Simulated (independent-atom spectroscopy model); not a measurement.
Calculated thin-foil intensities (RBEB ionisation, xraylib yields and rates) for an ideal detector. Only a fixed set of main lines is modelled (Kα, Kβ; from Sc Lℓ, Lη, Lα, Lβ1-4,6,15, Lγ1-3; from Gd Mα and Mβ, which are rough), and Siegbahn partners within 80 eV are merged at their weighted mean. Lines under 0.5 % are left out. Conditions: 200 keV beam, spectrum up to 10 keV.

Task: Which composition gives this spectrum?

| energy (keV) | relative intensity |
| --- | --- |
| 0.277 | 18.9 |
| 0.556 | 8.4 |
| 0.568 | 2.5 |
| 0.615 | 1.9 |
| 0.628 | 0.52 |
| 0.637 | 63.2 |
| 0.648 | 19.5 |
| 0.704 | 18.1 |
| 0.718 | 5.2 |
| 0.720 | 3.8 |
| 0.792 | 1.0 |
| 5.895 | 100.0 |
| 6.400 | 24.7 |
| 6.490 | 13.4 |
| 7.058 | 3.3 |

In this model the signal per atom, relative to the largest, is 0.379 for the peak at 0.277, 1.00 for the peak at 5.895, 0.988 for the peak at 6.400.

A. Mn₄FeC₂
B. Mn₅Fe₅C₄
C. Mn₂Fe₂C
D. Mn₃Fe₉C₄

Result: A. Assignments: 0.277 C Kα1,2, 0.556 Mn Lℓ, 0.568 Mn Lη, 0.615 Fe Lℓ, 0.628 Fe Lη, 0.637 Mn Lα1,2, 0.648 Mn Lβ1, 0.704 Fe Lα1,2, 0.718 Fe Lβ1, 0.720 Mn Lβ3,4, 0.792 Fe Lβ3,4, 5.895 Mn Kα1,2, 6.400 Fe Kα1,2, 6.490 Mn Kβ1,3, 7.058 Fe Kβ1,3. Intensity over signal per atom gives C 18.9/0.379 ≈ 50, Mn 100.0/1.00 ≈ 100, Fe 24.7/0.988 ≈ 25, in the ratio 2 : 4 : 1.
